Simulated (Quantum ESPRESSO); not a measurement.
MoF₆, space group Im-3m (No. 229):

```yaml
crystal:
  lattice:
    - [-3.16734, 3.16734, 3.16734]
    - [3.16734, -3.16734, 3.16734]
    - [3.16734, 3.16734, -3.16734]
  atoms:
    - { symbol: Mo, position: [0.00000, 0.00000, 0.00000] }
    - { symbol: F, position: [0.70436, 0.70436, 0.00000] }
    - { symbol: F, position: [0.29564, 0.29564, 0.00000] }
    - { symbol: F, position: [0.00000, 0.70436, 0.70436] }
    - { symbol: F, position: [0.00000, 0.29564, 0.29564] }
    - { symbol: F, position: [0.70436, 0.00000, 0.70436] }
    - { symbol: F, position: [0.29564, 0.00000, 0.29564] }
```
The cell was made here from a computed Materials Project entry: F2 and its equivalents moved by 0.04 Å along (0.00, 0.00, -1.00), space group kept. The parent is MoF6 in Im-3m; whether this form has been observed was not checked. Stability against distortions was not tested. The run has no spin polarisation.

```tsv
site	Wyckoff letter	site symmetry
Mo	a	m-3m
F	e	4mm
```

Cores are frozen. Against all-electron runs on small test molecules, this scheme's |Vzz| missed by −6 to +4 % (−29 % in KF) on F.

Where does symmetry force the field gradient to vanish or to be axial, and what does PBE PAW (JTH datasets; density from pw.x of a modified build of Quantum ESPRESSO, gradients reconstructed from it by a script) give?


| site | by symmetry | Vzz (a.u.) | η_Q |
|---|---|---|---|
| Mo | vanishes (cubic site) | 0 | – |
| F | axial, η = 0 (an axis of order 3 or more) | 0.464 | 0.00 |
